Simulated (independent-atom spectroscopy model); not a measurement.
## LuB₄Os: ion backscattering

Material: LuB₄Os, density 11.433 g/cm³ (from a DFT-relaxed cell). Simulated ion backscattering from a thin film (Rutherford cross sections with L'Ecuyer screening, mean atomic weights, no energy loss or resonances); ideal resolution, and atoms about as light as the ion give no peak.

Conditions: 0.1 MeV ¹H ions, scattering angle 120°.

| energy (keV) | assignment | relative intensity | kinematic factor | cross section (b/sr) |
| --- | --- | --- | --- | --- |
| 75.5 | B | 2.0 | 0.7554 | 5.68 |
| 98.3 | Lu | 88.7 | 0.9829 | 993 |
| 98.4 | Os | 100.0 | 0.9842 | 1120 |
